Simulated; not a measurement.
WGeN4Si:
```
CELL_PARAMETERS angstrom
      2.94033     0.00000     0.00000
     -1.47017     2.54640     0.00000
      0.00000     0.00000    41.00000
ATOMIC_POSITIONS crystal
  N  0.66667 0.33333 0.41284
  Si 0.00000 0.00000 0.42441
  N  0.00000 0.00000 0.46675
  W  0.33333 0.66667 0.49687
  N  0.00000 0.00000 0.52690
  Ge 0.00000 0.00000 0.57198
  N  0.66667 0.33333 0.58716
```
Free-standing layer in the xy plane with vacuum along z and no interaction between images.

Relaxed with r²SCAN+D4. Special points in fractions of this cell's reciprocal vectors: Γ (0.000, 0.000, 0.000); M (0.500, 0.000, 0.000); K (0.333, 0.333, 0.000).

Question: List the band energies nearest the valence-band maximum at these points for plane-wave PAW r²SCAN+D4 with spin–orbit coupling.

Answer: In eV from the valence-band maximum; about four levels below and three above (degenerate sets whole), none deeper than 8.9 eV; points with the same levels are listed once.

| k | below | above |
|---|---|---|
| Γ | -2.65 -2.65 0.00 0.00 | 2.81 2.81 2.88 2.88 |
| M | -2.45 -2.45 -1.34 -1.34 | 2.60 2.60 3.20 3.20 |
| K | -2.85 -2.77 -0.74 -0.30 | 1.77 1.79 4.16 |

Space group P3m1 (Janus MA2Z4-type). The layer was typed in or built on a layer type; whether it exists free-standing was not checked. Symmetry was held in the r²SCAN+D4 relaxation; whether a distortion lowers the energy is not shown. No spin polarisation was allowed.

Potentials: the later of the program's two PAW sets.
